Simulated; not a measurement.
A relaxed cell of GaCo (Pm-3m (No. 221)), relaxed on a k-mesh at least as fine as the one used below. Method: PBE (plane waves to 420 eV, PAW, scalar-relativistic). Γ-centred k-mesh 11×11×11 on the run's cell (coarser than for final values), Fermi–Dirac smearing 0.05 eV.

```yaml
crystal:
  lattice:
    - [2.88165, 0.00000, 0.00000]
    - [0.00000, 2.88165, 0.00000]
    - [0.00000, 0.00000, 2.88165]
  atoms:
    - { symbol: Ga, position: [0.50000, 0.50000, 0.50000] }
    - { symbol: Co, position: [0.00000, 0.00000, 0.00000] }
```

The atoms are displaced by (Å):

```
atom     ux      uy     uz
----  -----  ------  -----
Ga1   0.089   0.154  0.590
Co2   0.085  -0.155  0.028
```

Task: What forces (eV/Å) and pressure result?

Result: 
```tsv
atom	Fx	Fy	Fz
Ga1	-0.09	-4.52	-4.60
Co2	0.09	4.52	4.60
```

Pressure +36.1 GPa.

Task: Estimate the energy cost of the displacement in the harmonic approximation and compare with the calculation.

Result: For a harmonic well ΔE = −½ Σ F·u = 1.991 eV a cell, or 996 meV/atom. The calculated energy relative to the undisplaced cell is +0.82 eV/atom, so anharmonic terms matter at this amplitude.

No spin polarisation in the result: the starting moments vanished. A magnetic state may lie lower.

The run that gave the undisplaced cell could not lose the symmetry of its start; a randomly shaken copy of 2 atoms returns to this structure.
